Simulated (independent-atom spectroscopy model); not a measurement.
Model calculation of the specular X-ray reflectivity by Parratt recursion with Névot-Croce roughness and Henke factors; no beam divergence or background; θ is the grazing angle of incidence, not 2θ. Photon energy 8047.8 eV (λ = 1.5406 Å).

**Question.** A film of Ru lies on GaAs (density 5.32 g/cm³, roughness 0.22 nm). What thickness, density and surface roughness give this curve?

(θ (°), log₁₀ R): (0.070, -0.01), (0.090, -0.01), (0.110, -0.02), (0.130, -0.02), (0.150, -0.02), (0.170, -0.03), (0.190, -0.03), (0.210, -0.03), (0.230, -0.04), (0.250, -0.04), (0.270, -0.05), (0.290, -0.05), (0.310, -0.06), (0.330, -0.07), (0.350, -0.08), (0.370, -0.09), (0.390, -0.11), (0.410, -0.13), (0.430, -0.18), (0.450, -0.29), (0.470, -0.50), (0.490, -0.70), (0.510, -0.89), (0.530, -0.99), (0.550, -1.14), (0.570, -1.29), (0.590, -1.25), (0.610, -1.57), (0.630, -1.48), (0.650, -1.51), (0.670, -1.88), (0.690, -1.70), (0.710, -1.70), (0.730, -2.10), (0.750, -1.96), (0.770, -1.84), (0.790, -2.19), (0.810, -2.30), (0.830, -2.01), (0.850, -2.18)

**Answer.** The curve was made with thickness 53.6 nm, density 11.28 g/cm³ and roughness 0.47 nm. In a fit the fringe spacing fixes the thickness, the fringe contrast, and the critical angle where the film's is the higher one, the density, and the decay at high angle the roughness. Three successive clear minima on this grid, from 0.67° to 0.81°, give λ/(2Δsin θ) ≈ 63 nm without a refraction correction.
